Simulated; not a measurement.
AlPt3C:
```yaml
crystal:
  lattice:
    - [4.17690, 0.00000, 0.00000]
    - [0.00000, 4.17690, 0.00000]
    - [0.00000, 0.00000, 4.17690]
  atoms:
    - { symbol: Al, position: [0.00000, 0.00000, 0.00000] }
    - { symbol: Pt, position: [0.00000, 0.50000, 0.50000] }
    - { symbol: Pt, position: [0.50000, 0.00000, 0.50000] }
    - { symbol: Pt, position: [0.50000, 0.50000, 0.00000] }
    - { symbol: C, position: [0.50000, 0.50000, 0.50000] }
```

Relaxed with PBE. Special points in fractions of this cell's reciprocal vectors: Γ (0.000, 0.000, 0.000); X (0.000, 0.500, 0.000); M (0.500, 0.500, 0.000); R (0.500, 0.500, 0.500).

List the band energies nearest the Fermi level at these points for PBE in a plane-wave PAW code.

In eV from the Fermi level; about four levels below and three above (degenerate sets whole), none deeper than 8.9 eV; points with the same levels are listed once.

```csv
k,below,above
Γ,-1.01 -0.98 -0.98 -0.98,1.13 1.13 1.13
X,-2.30 -0.97 -0.30 -0.30,1.01 2.96 3.61 3.61
M,-2.27 -1.72 -0.49 -0.49,0.94 2.01 4.43
R,-2.41 -2.41 -1.18 -1.18 -1.18,0.93 0.93 0.93
```

Space group Pm-3m (anti-perovskite). The start of the workflow was typed in or built on a structure type; neither database checked (COD, Materials Project) lists it. Whether it is the stable phase at ambient conditions was not checked. The cell was relaxed with PBE under the symmetry of its start; whether a distortion lowers the energy is not shown. The run is not spin-polarised. Its formation energy is positive at this level, so the cell may be metastable or incomplete. Spin–orbit coupling is left out wherever it is not named.

Potentials: the earlier of the program's two PAW sets.
